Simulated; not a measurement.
### Question
ZnS (rock salt, Fm-3m) is relaxed with LDA (plane waves, PAW). What lattice parameters of the conventional cell result?

### Answer
a = 4.966 Å.

### Question
Is it a metal or does it have a gap at this level?

### Answer
No gap at this level.

This is a known high-pressure phase of the composition, computed here at zero pressure and temperature. The cell was relaxed with LDA under the symmetry of its start. At this level the phase is dynamically unstable (imaginary phonons).

Potentials: the later of the program's two PAW sets.
